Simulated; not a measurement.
Question: Bulk modulus by a P(V) fit from LDA minus that from PBE+D3(BJ) (% of the latter), each on its own relaxed cell (plane waves, PAW; no spin–orbit coupling, no Hubbard U), over 13 phases of the class «layered and molecular crystals»: what sign and size do you expect?

Answer: Mean 3 %, median 5 %, mean absolute 10 %; 69 % are above zero.

Some cases that may be named, with their rank among the 13 from the lowest: MoSe2, P6_3/mmc (Mo on 2c, Se on 4f) -12 % (rank 2); Te2Pt, P-3m1 (Te on 2d, Pt on 1a) -2 % (rank 4); SiSe2, Ibam (Se on 8j, Si on 4a) 5 % (rank 7); SnS2, CdI2 type 6 % (rank 8); PbI2, CdI2 type 22 % (rank 12); SnS, Pnma (Sn on 4c, S on 4c) 25 % (rank 13).

The phases are those computed here (of each formula those with measured values and the lowest at some level), not a balanced benchmark, and neither functional is the truth. Pairs that end in unlike spin orders or unlike minima (c/a over 6 % apart, 30 % for weakly bound crystals), magnets with 4f shells, solids of gases and phases set aside for tests are left out.

Weakly bound layers, chains or molecules computed without a dispersion correction, so cells and soft constants are ill determined: MoSe2, P6_3/mmc (Mo on 2c, Se on 4f) with LDA; Te2Pt, P-3m1 (Te on 2d, Pt on 1a) with LDA; SiSe2, Ibam (Se on 8j, Si on 4a) with LDA; SnS2, CdI2 type with LDA; PbI2, CdI2 type with LDA; SnS, Pnma (Sn on 4c, S on 4c) with LDA. All cells were relaxed under the symmetry of their starts (and spin orders); stability against distortions was not tested throughout. Named crystals with no word on spin ran without spin polarisation. Spin–orbit coupling is left out wherever it is not named.

Potentials: the later of the program's two PAW sets.

The program is a plane-wave DFT code.
